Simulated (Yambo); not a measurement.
Yambo run on a free-standing BN monolayer (symmetry P-6m2, slab cell 13.0 Å high). The wavefunctions come from this Quantum ESPRESSO step (PBE, PseudoDojo standard norm-conserving files, scalar-relativistic):

```
&CONTROL
  calculation = 'nscf'
  pseudo_dir = './pseudo'
  outdir = './out'
/
&SYSTEM
  ibrav = 0
  nat = 2
  ntyp = 2
  ecutwfc = 84.0
  ecutrho = 336.0
  occupations = 'fixed'
  force_symmorphic = .true.
  nbnd = 46
  assume_isolated = '2D'
/
&ELECTRONS
  conv_thr = 2e-09
  diago_full_acc = .true.
  diago_thr_init = 1e-08
/
ATOMIC_SPECIES
B 10.8100 B.upf
N 14.0070 N.upf
CELL_PARAMETERS angstrom
  2.507863561603   0.000000000000   0.000000000000
 -1.253931780801   2.171873553573   0.000000000000
  0.000000000000   0.000000000000  13.000000000000
ATOMIC_POSITIONS crystal
B   0.666666667000   0.333333333000   0.000000000000
N   0.333333333667   0.666666666333   0.000000000000
K_POINTS automatic
12 12 1 0 0 0
```

Yambo input:

```
rim_cut
gw0
dyson
el_el_corr
HF_and_locXC
ppa
em1d
rim_w
RandQpts= 1000000
RandGvec= 2 Ry
CUTGeo= "slab z"
EXXRLvcs= 84 Ry
VXCRLvcs= 336 Ry
Chimod= "HARTREE"
% BndsRnXp
 1 | 45 |
%
NGsBlkXp= 6 Ry
% LongDrXp
 1.0 | 1.0 | 0.0 |
%
RandGvecW= 1000 mRy
PPAPntXp= 27.2114 eV
% GbndRnge
 1 | 45 |
%
GTermKind= "BG"
DysSolver= "n"
ExtendOut
% QPkrange
 1 | 1 | 4 | 5 |
 7 | 7 | 4 | 5 |
 19 | 19 | 4 | 5 |
%
```

k points by index: 1 = Γ, 7 = M, 19 = K.

The o-*.qp file then holds:

```
#    K-point    Band    Eo [eV]    E [eV]    E-Eo [eV]    Vxc [eV]    Vnlxc [eV]    Sc|Eo [eV]    Sc|E [eV]    dSc/dw|Eo [eV]    Re(Z)    Im(Z)
#
    1    4    -1.359035    -2.481383    -1.122348    -18.38959    -22.80441    3.041624    3.292476    -6.081235    0.817338    -0.001260
    1    5    4.751442    5.444856    0.693414    -3.905145    -1.411461    -1.734630    -1.800270    -2.575549    0.913534    -0.837499E-3
    7    4    -0.901143    -2.079719    -1.178576    -15.61989    -19.34269    2.277069    2.544218    -6.167406    0.815228    -0.001338
    7    5    4.820713    6.379477    1.558764    -10.86062    -5.877625    -3.135930    -3.424235    -5.032573    0.843920    -0.001199
    19    4    0.000000    -0.982793    -0.982793    -16.61435    -19.98190    2.165237    2.384751    -6.077236    0.817436    -0.001283
    19    5    4.699327    6.276426    1.577099    -10.84129    -5.608873    -3.352498    -3.655323    -5.224540    0.838926    -0.001230
```
(The two width columns are left out.) Convergence of these settings isn't established.

Geometry relaxed with PBE+D3(BJ).
